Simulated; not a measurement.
GeTe (alpha-GeTe type, space group R3m)

```xyz
2
Lattice="2.0935 1.2087 3.6868 -2.0935 1.2087 3.6868 0.0000 -2.4174 3.6868" Properties=species:S:1:pos:R:3 pbc="T T T"
Ge     0.0000     0.0000     2.5643
Te     0.0000     0.0000     8.4961
```

In this cell atom 1 (Ge, nearest neighbour Te at 2.815 Å; its periodic images, 4.4 Å or more away, move with it) is moved by s along Cartesian z, unit vector (0.000, 0.000, 1.000); all other atoms and the cell stay fixed.

Computed with r2SCAN (plane waves to 500 eV, PAW, scalar-relativistic). k mesh 8×8×8 (Γ-centred), Fermi-Dirac smearing 0.05 eV. Energies are smeared free energies. As the smearing reaches across the gap at some points, energies and forces of such displacements shift with the k mesh and the smearing. GeTe was relaxed with its symmetry unable to fall. Spin-orbit coupling is left out, though Te is heavy. The zero of ΔE is the undisplaced structure. The structure was relaxed on a 10×10×10 mesh; on the 8×8×8 mesh used here the undisplaced Ge still feels a force of 0.013 eV/Å along −z, so ΔE depends on the mesh by more than its last digit, and misfits of a few meV are not significant.

```json
[
 {"s (Å)": "-0.280", "ΔE (meV/cell)": "200.3"},
 {"s (Å)": "-0.224", "ΔE (meV/cell)": "125.0"},
 {"s (Å)": "-0.168", "ΔE (meV/cell)": "67.8"},
 {"s (Å)": "-0.112", "ΔE (meV/cell)": "28.6"},
 {"s (Å)": "-0.056", "ΔE (meV/cell)": "6.5"},
 {"s (Å)": "0.000", "ΔE (meV/cell)": "0.0"},
 {"s (Å)": "0.056", "ΔE (meV/cell)": "7.0"},
 {"s (Å)": "0.112", "ΔE (meV/cell)": "24.7"},
 {"s (Å)": "0.168", "ΔE (meV/cell)": "49.4"},
 {"s (Å)": "0.224", "ΔE (meV/cell)": "76.6"},
 {"s (Å)": "0.280", "ΔE (meV/cell)": "withheld"}
]
```

Q: Fit a polynomial form (powers 2, 3, 4) to the given rows and predict ΔE at s = 0.280.

A: Least squares on the 10 given rows: ΔE = (2130)·s² + (-2131)·s³ + (-2239)·s⁴, in meV/cell with s in Å; root-mean-square residual 0.74 meV/cell. At 0.280 the fit gives 106.5 meV/cell; the calculation gives 101.7 meV/cell, so the extrapolation is off by 4.8 (+4.7 %). The quadratic term alone would give 167.0 meV/cell.

(A displaced cell: forces are minus the slopes of the energy, force constants its curvatures, and phonons follow from these.)
